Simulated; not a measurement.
Crystals of one structure type (zinc blende), relaxed and computed with an electronic-structure code at the PBE level (PAW).

```tsv
crystal	a (Å)	gap (eV)	ΔH_f (eV/atom)	B₀ by P(V) fit (GPa)
GaN	4.549	1.54	-0.43	171
GaP	[?]	[?]	[?]	[?]
GaAs	5.745	0.16	-0.35	60.2
GaSb	6.214	none	-0.17	44.6
```

Task: Complete the blanks.

Result: 
- GaP, a (Å): 5.507
- GaP, gap (eV): 1.58
- GaP, ΔH_f (eV/atom): -0.43
- GaP, B₀ by P(V) fit (GPa): 76.6

All cells were relaxed under the symmetry of their starts (and spin orders); stability against distortions was not tested throughout. Spin–orbit coupling is left out wherever it is not named.

Potentials: the earlier of the program's two PAW sets.

Formation energies count from the lowest solids of the elements computed at the same level, not from gases.
